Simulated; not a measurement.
AlSiCN in space group P3m1 (No. 156; Pearson symbol hP16) at seven volumes, the unnamed program at the PBEsol level (PAW), shape and atoms relaxed at each. One row is withheld.

```
V (Å³/atom)  P (GPa)
-----------  -------
9.557          22.41
9.872          13.77
10.188          6.42
10.503          0.00
10.818         -5.61
11.133        -10.42
11.448             ?
```

Problem. Fit the shown pressures and predict the withheld one.

Solution. P = (3/2)B₀(x^(7/2) − x^(5/2))[1 + (3/4)(B′ − 4)(x − 1)] with x = (V₀/V)^(2/3). Least squares on the six rows gives V₀ = 10.502 Å³/atom, B₀ = 199 GPa, B′ = 3.75. At V = 11.448, x = 0.9441 and P = -14.60 GPa. The run itself gave -14.50 GPa.

The start of the workflow was typed in or built on a structure type; the Crystallography Open Database copy checked does not list it. Its standing as an ambient phase is unchecked. The cell was relaxed with PBEsol under the symmetry of its start; of distortions, only those at the zone centre were tested.

Potentials: the earlier of the program's two PAW sets. The files were generated under PBE; for other functionals the program regenerates the frozen cores, and for LDA and PBEsol the local potential too.
